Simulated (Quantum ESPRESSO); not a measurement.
# Ti4O6NF: finding a planted mistake in a log

Simulated, not a measurement. The program is pw.x of Quantum ESPRESSO 7.5 (plane-wave density functional theory). The cell is made up: 12 atoms on a fluorite lattice, with randomly drawn elements, strain and displacements, not relaxed. PseudoDojo standard norm-conserving files (v0.5 for PBE, v0.4.1 for LDA and PBEsol) set the functional; there is no spin polarisation, spin-orbit coupling or dispersion term, and the masses in the input are unused placeholders.

Intended input:

```
&control calculation='scf', pseudo_dir='./dojo.nc.sr.pbe.v0_5.standard.upf', outdir='./o', disk_io='low', tprnfor=.true., tstress=.true. /
&system ibrav=0, nat=12, ntyp=4, nbnd=54, ecutwfc=84.00895049, nosym=.true., tot_charge=0,
 occupations='smearing', smearing='fd', degauss=0.0018374661
/
&electrons conv_thr=7.350e-09, electron_maxstep=60, /
ATOMIC_SPECIES
F 1.0 F.upf
N 1.0 N.upf
O 1.0 O.upf
Ti 1.0 Ti.upf
CELL_PARAMETERS angstrom
4.8865 -0.0125 -0.036
-0.0125 4.8799 0.0067
-0.036 0.0067 4.7732
ATOMIC_POSITIONS angstrom
Ti 0.0212 0.0122 -0.0033
Ti -0.0068 2.4729 2.3617
Ti 2.4551 0.0315 2.3506
Ti 2.4396 2.4494 -0.0397
O 1.2442 1.3108 1.2732
O 1.1833 1.2367 3.5228
O 1.2778 3.6769 1.2233
O 1.2201 3.739 3.5309
O 3.6299 1.2949 1.2017
O 3.6111 1.206 3.551
N 3.6664 3.7022 1.1542
F 3.6161 3.707 3.558
K_POINTS automatic
5 5 5 1 1 1
```

The log is shortened where brackets say so; the opening notice, blank lines, dates and the lines on written files are dropped, and the path of the files is cut. It prints rydbergs, bohrs and kilobars, and counts compression as positive stress. Where no state is partly filled, the Fermi energy that it prints is only some level between the filled and the empty states on the mesh, and need not lie in the true gap.

Log of the intended run:

```
     Program PWSCF v.7.5
     Parallel version (MPI & OpenMP), running on       4 processor cores
     Number of MPI processes:                 4
     Threads/MPI process:                     1
     [start-up lines left out]
     bravais-lattice index     =            0
     lattice parameter (alat)  =       9.2344  a.u.
     unit-cell volume          =     768.0461 (a.u.)^3
     number of atoms/cell      =           12
     number of atomic types    =            4
     number of electrons       =        96.00
     number of Kohn-Sham states=           54
     kinetic-energy cutoff     =      84.0090  Ry
     charge density cutoff     =     336.0358  Ry
     scf convergence threshold =      7.3E-09
     mixing beta               =       0.7000
     number of iterations used =            8  plain     mixing
     Exchange-correlation= PBE
                           (   1   4   3   4   0   0   0)
     [axes and pseudopotential details left out]
   Cartesian axes
     site n.     atom                  positions (alat units)
         1        Ti     tau(   1) = (   0.0043384   0.0024966  -0.0006753  )
         2        Ti     tau(   2) = (  -0.0013915   0.5060523   0.4832965  )
         3        Ti     tau(   3) = (   0.5024098   0.0064461   0.4810250  )
         4        Ti     tau(   4) = (   0.4992379   0.5012433  -0.0081242  )
         5        O      tau(   5) = (   0.2546121   0.2682411   0.2605467  )
         6        O      tau(   6) = (   0.2421496   0.2530773   0.7209031  )
         7        O      tau(   7) = (   0.2614880   0.7524380   0.2503352  )
         8        O      tau(   8) = (   0.2496803   0.7651461   0.7225607  )
         9        O      tau(   9) = (   0.7428199   0.2649873   0.2459150  )
        10        O      tau(  10) = (   0.7389727   0.2467949   0.7266739  )
        11        N      tau(  11) = (   0.7502893   0.7576154   0.2361946  )
        12        F      tau(  12) = (   0.7399959   0.7585976   0.7281064  )
     number of k points=    63  Fermi-Dirac smearing, width (Ry)=  0.0018
                       cart. coord. in units 2pi/alat
        k(    1) = (   0.1010183   0.1002556   0.1029979), wk =   0.0320000
        k(    2) = (   0.1025262   0.0999784   0.3077633), wk =   0.0320000
     [further k points left out]
     Dense  grid:    79875 G-vectors     FFT dimensions: (  54,  54,  54)
     Estimated max dynamical RAM per process >     256.77 MB
     Estimated total dynamical RAM >     968.56 MB
     Initial potential from superposition of free atoms
     starting charge      95.9936, renormalised to      96.0000
     Starting wfcs are   72 randomized atomic wfcs
     total cpu time spent up to now is        3.2 secs
     per-process dynamical memory:   206.3 Mb
     Self-consistent Calculation
     iteration #  1     ecut=    84.01 Ry     beta= 0.70
     Davidson diagonalization with overlap
     ethr =  1.00E-02,  avg # of iterations =  2.0
     total cpu time spent up to now is        8.1 secs
     total energy              =    -740.84930826 Ry
     estimated scf accuracy    <       6.33885352 Ry
     iteration #  2     ecut=    84.01 Ry     beta= 0.70
     Davidson diagonalization with overlap
     ethr =  6.60E-03,  avg # of iterations =  8.4
     total cpu time spent up to now is       18.6 secs
     total energy              =    -732.53988091 Ry
     estimated scf accuracy    <      91.20649523 Ry
     [iterations 3 to 20 left out]
     iteration # 21     ecut=    84.01 Ry     beta= 0.70
     Davidson diagonalization with overlap
     ethr =  1.33E-10,  avg # of iterations =  4.5
     total cpu time spent up to now is      147.2 secs
     total energy              =    -744.39477535 Ry
     estimated scf accuracy    <       0.00000004 Ry
     iteration # 22     ecut=    84.01 Ry     beta= 0.70
     Davidson diagonalization with overlap
     ethr =  4.54E-11,  avg # of iterations =  5.3
     total cpu time spent up to now is      154.0 secs
     End of self-consistent calculation
     [lines on levels left out]
     the Fermi energy is    12.6038 ev
!    total energy              =    -744.39477536 Ry
     estimated scf accuracy    <          4.7E-09 Ry
     smearing contrib. (-TS)   =      -0.00000000 Ry
     internal energy E=F+TS    =    -744.39477536 Ry
     The total energy is F=E-TS. E is the sum of the following terms:
     one-electron contribution =    -187.58284603 Ry
     hartree contribution      =     148.23666068 Ry
     xc contribution           =    -137.17419370 Ry
     ewald contribution        =    -567.87439631 Ry
     convergence has been achieved in  22 iterations
     Forces acting on atoms (cartesian axes, Ry/au):
     atom    1 type  4   force =     0.02318763    0.02080189    0.08473636
     atom    2 type  4   force =     0.02876722   -0.02301706   -0.08175946
     atom    3 type  4   force =    -0.02880709    0.03292152   -0.08054456
     atom    4 type  4   force =    -0.02809707   -0.02879454    0.08917207
     atom    5 type  3   force =    -0.01909718   -0.02516742   -0.06629106
     atom    6 type  3   force =    -0.00695176    0.02567558    0.05875079
     atom    7 type  3   force =    -0.02721870    0.01125940   -0.03856472
     atom    8 type  3   force =    -0.02262423   -0.01669095    0.04490312
     atom    9 type  3   force =     0.02081586   -0.00849992   -0.02206022
     atom   10 type  3   force =     0.01433335    0.01682552    0.02549994
     atom   11 type  2   force =     0.02783944    0.01953981   -0.00866541
     atom   12 type  1   force =     0.01785253   -0.02485382   -0.00517686
     Total force =     0.230659     Total SCF correction =     0.000257
     Computing stress (Cartesian axis) and pressure
          total   stress  (Ry/bohr**3)                   (kbar)     P=       18.64
  -0.00016220   0.00002519   0.00003811          -23.86        3.71        5.61
   0.00002519  -0.00010479  -0.00001431            3.71      -15.42       -2.10
   0.00003811  -0.00001431   0.00064705            5.61       -2.10       95.18
     init_run     :      3.02s CPU      3.13s WALL (       1 calls)
     electrons    :    150.44s CPU    150.77s WALL (       1 calls)
     forces       :      1.12s CPU      1.13s WALL (       1 calls)
     stress       :      3.68s CPU      3.68s WALL (       1 calls)
     [timing details left out]
     PWSCF        :   2m38.36s CPU   2m38.83s WALL
     JOB DONE.
```

A second run was made from an input with one planted mistake. Its log:

```
     Program PWSCF v.7.5
     Parallel version (MPI & OpenMP), running on       4 processor cores
     Number of MPI processes:                 4
     Threads/MPI process:                     1
     [start-up lines left out]
     bravais-lattice index     =            0
     lattice parameter (alat)  =       9.2344  a.u.
     unit-cell volume          =     768.0461 (a.u.)^3
     number of atoms/cell      =           12
     number of atomic types    =            4
     number of electrons       =        96.00
     number of Kohn-Sham states=           54
     kinetic-energy cutoff     =      59.6809  Ry
     charge density cutoff     =     238.7236  Ry
     scf convergence threshold =      7.3E-09
     mixing beta               =       0.7000
     number of iterations used =            8  plain     mixing
     Exchange-correlation= PBE
                           (   1   4   3   4   0   0   0)
     [axes and pseudopotential details left out]
   Cartesian axes
     site n.     atom                  positions (alat units)
         1        Ti     tau(   1) = (   0.0043384   0.0024966  -0.0006753  )
         2        Ti     tau(   2) = (  -0.0013915   0.5060523   0.4832965  )
         3        Ti     tau(   3) = (   0.5024098   0.0064461   0.4810250  )
         4        Ti     tau(   4) = (   0.4992379   0.5012433  -0.0081242  )
         5        O      tau(   5) = (   0.2546121   0.2682411   0.2605467  )
         6        O      tau(   6) = (   0.2421496   0.2530773   0.7209031  )
         7        O      tau(   7) = (   0.2614880   0.7524380   0.2503352  )
         8        O      tau(   8) = (   0.2496803   0.7651461   0.7225607  )
         9        O      tau(   9) = (   0.7428199   0.2649873   0.2459150  )
        10        O      tau(  10) = (   0.7389727   0.2467949   0.7266739  )
        11        N      tau(  11) = (   0.7502893   0.7576154   0.2361946  )
        12        F      tau(  12) = (   0.7399959   0.7585976   0.7281064  )
     number of k points=    63  Fermi-Dirac smearing, width (Ry)=  0.0018
                       cart. coord. in units 2pi/alat
        k(    1) = (   0.1010183   0.1002556   0.1029979), wk =   0.0320000
        k(    2) = (   0.1025262   0.0999784   0.3077633), wk =   0.0320000
     [further k points left out]
     Dense  grid:    47835 G-vectors     FFT dimensions: (  45,  45,  45)
     Estimated max dynamical RAM per process >     155.24 MB
     Estimated total dynamical RAM >     585.94 MB
     Check: negative core charge=   -0.000039
     Initial potential from superposition of free atoms
     starting charge      95.9936, renormalised to      96.0000
     Starting wfcs are   72 randomized atomic wfcs
     total cpu time spent up to now is        2.1 secs
     per-process dynamical memory:   126.8 Mb
     Self-consistent Calculation
     iteration #  1     ecut=    59.68 Ry     beta= 0.70
     Davidson diagonalization with overlap
     ethr =  1.00E-02,  avg # of iterations =  2.0
     total cpu time spent up to now is        5.1 secs
     total energy              =    -740.79000300 Ry
     estimated scf accuracy    <       6.27867497 Ry
     iteration #  2     ecut=    59.68 Ry     beta= 0.70
     Davidson diagonalization with overlap
     ethr =  6.54E-03,  avg # of iterations =  8.1
     total cpu time spent up to now is       11.6 secs
     total energy              =    -732.64755440 Ry
     estimated scf accuracy    <      88.71995636 Ry
     [iterations 3 to 22 left out]
     iteration # 23     ecut=    59.68 Ry     beta= 0.70
     Davidson diagonalization with overlap
     ethr =  2.01E-11,  avg # of iterations =  5.8
     total cpu time spent up to now is       99.1 secs
     total energy              =    -744.29214634 Ry
     estimated scf accuracy    <       0.00000001 Ry
     iteration # 24     ecut=    59.68 Ry     beta= 0.70
     Davidson diagonalization with overlap
     ethr =  1.29E-11,  avg # of iterations =  1.1
     total cpu time spent up to now is      101.8 secs
     End of self-consistent calculation
     [lines on levels left out]
     the Fermi energy is    12.6302 ev
!    total energy              =    -744.29214633 Ry
     estimated scf accuracy    <          6.2E-09 Ry
     smearing contrib. (-TS)   =      -0.00000000 Ry
     internal energy E=F+TS    =    -744.29214633 Ry
     The total energy is F=E-TS. E is the sum of the following terms:
     one-electron contribution =    -187.32421271 Ry
     hartree contribution      =     148.02708673 Ry
     xc contribution           =    -137.12062404 Ry
     ewald contribution        =    -567.87439631 Ry
     convergence has been achieved in  24 iterations
     Forces acting on atoms (cartesian axes, Ry/au):
     atom    1 type  4   force =     0.02225207    0.01988445    0.08457312
     atom    2 type  4   force =     0.02938098   -0.02437369   -0.08370930
     atom    3 type  4   force =    -0.02899694    0.03273233   -0.08095359
     atom    4 type  4   force =    -0.02751693   -0.02915660    0.08942033
     atom    5 type  3   force =    -0.01973070   -0.02476455   -0.06531381
     atom    6 type  3   force =    -0.00728181    0.02643155    0.05915980
     atom    7 type  3   force =    -0.02666492    0.01186593   -0.03838647
     atom    8 type  3   force =    -0.02255045   -0.01673654    0.04514090
     atom    9 type  3   force =     0.02091430   -0.00763801   -0.02165715
     atom   10 type  3   force =     0.01361814    0.01681254    0.02553621
     atom   11 type  2   force =     0.02857508    0.01996658   -0.00855983
     atom   12 type  1   force =     0.01800117   -0.02502397   -0.00525020
     Total force =     0.231516     Total SCF correction =     0.000257
     Computing stress (Cartesian axis) and pressure
          total   stress  (Ry/bohr**3)                   (kbar)     P=     -131.32
  -0.00118076   0.00002389   0.00003802         -173.70        3.51        5.59
   0.00002389  -0.00112421  -0.00001030            3.51     -165.38       -1.52
   0.00003802  -0.00001030  -0.00037305            5.59       -1.52      -54.88
     init_run     :      1.94s CPU      2.01s WALL (       1 calls)
     electrons    :     99.49s CPU     99.73s WALL (       1 calls)
     forces       :      0.65s CPU      0.65s WALL (       1 calls)
     stress       :      2.14s CPU      2.15s WALL (       1 calls)
     [timing details left out]
     PWSCF        :   1m44.29s CPU   1m44.62s WALL
     JOB DONE.
```

Question: what was wrong in the second input?

Answer: the plane-wave cutoff is too low. The input lines that differ, file-writing options aside:

```
- &system ibrav=0, nat=12, ntyp=4, nbnd=54, ecutwfc=84.00895049, nosym=.true., tot_charge=0,
+ &system ibrav=0, nat=12, ntyp=4, nbnd=54, ecutwfc=59.68089921, nosym=.true., tot_charge=0,
```

```
                                            intended run  run with the mistake
                          free energy (eV)    -10128.007            -10126.611
                    smearing term -TS (eV)        0.0000                0.0000
                            pressure (GPa)          1.86                -13.13
            largest force component (eV/Å)         2.293                 2.299
largest change of a force component (eV/Å)                               0.050
                                iterations            22                    24
```

For scale, a rerun of the intended cell at a cutoff of 1437 eV and k mesh 7 x 7 x 7 moved values by no more than 0.002 eV in energy, 0.05 GPa in stress and 0.006 eV/Å in force.